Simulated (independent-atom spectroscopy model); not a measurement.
Simulated: specular X-ray reflectivity by Parratt recursion with Névot-Croce roughness and Henke factors; no beam divergence or background; θ is the grazing angle of incidence, not 2θ. Photon energy 8047.8 eV (λ = 1.5406 Å).

Q: A film of Pt lies on SrTiO₃ (density 5.12 g/cm³, roughness 0.26 nm). What thickness, density and surface roughness give this curve?

```
θ (°)  log₁₀ R
  0.1    -0.02
 0.15    -0.03
  0.2    -0.03
 0.25    -0.05
  0.3    -0.06
 0.35    -0.08
  0.4    -0.11
 0.45    -0.15
  0.5    -0.23
 0.55    -0.36
  0.6    -0.59
 0.65    -0.99
  0.7    -1.64
 0.75    -2.13
  0.8    -1.78
 0.85    -1.61
  0.9    -1.60
 0.95    -1.72
    1    -1.95
 1.05    -2.31
  1.1    -2.90
 1.15    -3.34
  1.2    -2.88
 1.25    -2.59
  1.3    -2.47
 1.35    -2.47
  1.4    -2.57
 1.45    -2.76
  1.5    -3.09
 1.55    -3.64
  1.6    -4.31
 1.65    -3.77
  1.7    -3.37
 1.75    -3.19
  1.8    -3.14
 1.85    -3.18
  1.9    -3.32
 1.95    -3.56
    2    -3.97
 2.05    -4.74
  2.1    -4.94
 2.15    -4.22
  2.2    -3.90
 2.25    -3.76
  2.3    -3.73
 2.35    -3.80
  2.4    -3.96
 2.45    -4.24
  2.5    -4.73
 2.55    -5.90
  2.6    -5.35
 2.65    -4.69
  2.7    -4.41
 2.75    -4.30
  2.8    -4.29
 2.85    -4.37
  2.9    -4.54
 2.95    -4.85
    3    -5.40
 3.05    -7.12
```

A: The curve was made with thickness 8.81 nm, density 18.29 g/cm³ and roughness 0.35 nm. In a fit the fringe spacing fixes the thickness, the fringe contrast, and the critical angle where the film's is the higher one, the density, and the decay at high angle the roughness. Three successive clear minima on this grid, from 1.6° to 2.55°, give λ/(2Δsin θ) ≈ 9.3 nm without a refraction correction.
